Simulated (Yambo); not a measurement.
Yambo run on LiPO₂H₂ (space group C2/m, No. 12). The wavefunctions are norm-conserving PBEsol (Quantum ESPRESSO, 84 Ry, no spin-orbit coupling) ones on a 2×2×2 mesh (22 occupied bands); a = b = 5.4889 Å, c = 6.5895 Å, α = β = 106.14°, γ = 60.28°.

Yambo input:

```
rim_cut
gw0
dyson
el_el_corr
HF_and_locXC
ppa
em1d
RandQpts= 1000000
RandGvec= 1 Ry
EXXRLvcs= 84 Ry
VXCRLvcs= 336 Ry
Chimod= "HARTREE"
% BndsRnXp
 3 | 124 |
%
NGsBlkXp= 7 Ry
% LongDrXp
 1.0 | 1.0 | 1.0 |
%
PPAPntXp= 27.2114 eV
% GbndRnge
 1 | 124 |
%
GTermKind= "BG"
DysSolver= "n"
ExtendOut
% QPkrange
 1 | 1 | 22 | 22 |
 2 | 2 | 22 | 23 |
%
```

k points by index: 1 = Γ, 2 = (0, 0, -0.5).

The o-*.qp file then holds:

```
#    K-point    Band    Eo [eV]    E [eV]    E-Eo [eV]    Vxc [eV]    Vnlxc [eV]    Sc|Eo [eV]    Sc|E [eV]    dSc/dw|Eo [eV]    Re(Z)    Im(Z)
#
    1    22    0.000000    -1.928815    -1.928815    -16.82032    -21.94703    2.785335    3.197890    -5.819888    0.823805    -0.001188
    2    22    -0.118086    -2.051535    -1.933449    -16.88748    -22.09412    2.855845    3.273185    -5.873267    0.822476    -0.001198
    2    23    5.235756    6.524747    1.288992    -8.368358    -4.325992    -2.571588    -2.753375    -3.837356    0.876408    -0.895078E-3
```
(The two width columns are left out.) Convergence of these settings isn't established.

Geometry of the Materials Project entry, not relaxed at this level.

The distance between layers or molecules is the database entry's, not relaxed here. Functionals without dispersion can leave it too large, which widens gaps and weakens the response across layers: the numbers belong to this cell.
